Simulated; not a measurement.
Ta₂C:
```
CELL_PARAMETERS angstrom
      3.06979     0.00000     0.00000
     -1.53490     2.65852     0.00000
      0.00000     0.00000    31.00000
ATOMIC_POSITIONS crystal
  Ta 0.66667 0.33333 0.46086
  C  0.00000 0.00000 0.50000
  Ta 0.33333 0.66667 0.53914
```
Free-standing layer in the xy plane with vacuum along z and no interaction between images.

Relaxed with r²SCAN+D4. Special points in fractions of this cell's reciprocal vectors: Γ (0.000, 0.000, 0.000); M (0.500, 0.000, 0.000); K (0.333, 0.333, 0.000).

Q: List the band energies nearest the Fermi level at these points for the unnamed program at the r²SCAN+D4 level (PAW).

A: In eV from the Fermi level; about four levels below and three above (degenerate sets whole), none deeper than 8.9 eV; points with the same levels are listed once.

```
k                          below                above
-  -----------------------------  -------------------
Γ  -4.39 -4.39 -1.96 -0.74 -0.42  0.10 0.10 1.96 1.96
M        -7.30 -4.97 -4.45 -3.45       0.07 0.07 2.33
K        -4.49 -0.94 -0.92 -0.92       0.60 2.78 2.78
```

Space group P-3m1 (1T M2X-type). The layer was typed in or built on a layer type; whether it exists free-standing was not checked. Symmetry was held in the r²SCAN+D4 relaxation; whether a distortion lowers the energy is not shown. The workflow began spin-polarised and lost its moments. Scalar-relativistic: spin–orbit coupling is off unless named, which matters more the heavier the elements.

Potentials: the later of the program's two PAW sets.
